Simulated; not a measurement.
SrRhN structure problem

Space group Pnma (No. 62); a = 9.235 Å, b = 13.879 Å, c = 5.375 Å, α = 90.00°, β = 90.00°, γ = 90.00°

```csv
atom,site,symmetry,x,y,z
Sr,4c,.m.,0.0157,0.2500,0.0026
Sr,8d,1,0.1626,0.5895,0.4826
Rh,8d,1,0.1736,0.1573,0.4821
Rh,4a,-1,0.0000,0.0000,0.0000
N,4c,.m.,0.2441,0.7500,0.2212
N,8d,1,0.0872,0.0760,0.2441
```

Problem. Which reflections appear in the electron diffraction pattern down [100]?

Solution. one of each Friedel pair, out to 0.69 1/Å (kinematic intensities, thin crystal, no double diffraction; above 0.5 % of the strongest):

| hkl | g (1/Å) | d (Å) | I (%) |
|---|---|---|---|
| 031 | 0.285 | 3.506 | 2.1 |
| 0 3 -1 | 0.285 | 3.506 | 2.1 |
| 040 | 0.288 | 3.470 | 1.7 |
| 002 | 0.372 | 2.687 | 100 |
| 060 | 0.432 | 2.313 | 0.9 |
| 042 | 0.471 | 2.125 | 1.1 |
| 0 4 -2 | 0.471 | 2.125 | 1.1 |
| 062 | 0.570 | 1.753 | 2.7 |
| 0 6 -2 | 0.570 | 1.753 | 2.7 |
| 080 | 0.576 | 1.735 | 3.3 |
| 033 | 0.599 | 1.671 | 2.9 |
| 0 3 -3 | 0.599 | 1.671 | 2.9 |
| 053 | 0.664 | 1.505 | 1.3 |
| 0 5 -3 | 0.664 | 1.505 | 1.3 |
| 082 | 0.686 | 1.458 | 3.6 |
| 0 8 -2 | 0.686 | 1.458 | 3.6 |

Cell and atoms are relaxed ones (PBE, not spin-polarised, no dispersion term). The cell is a decorated prototype, which may or may not be a known phase. Worked out with spglib and pymatgen to 0.01 Å.
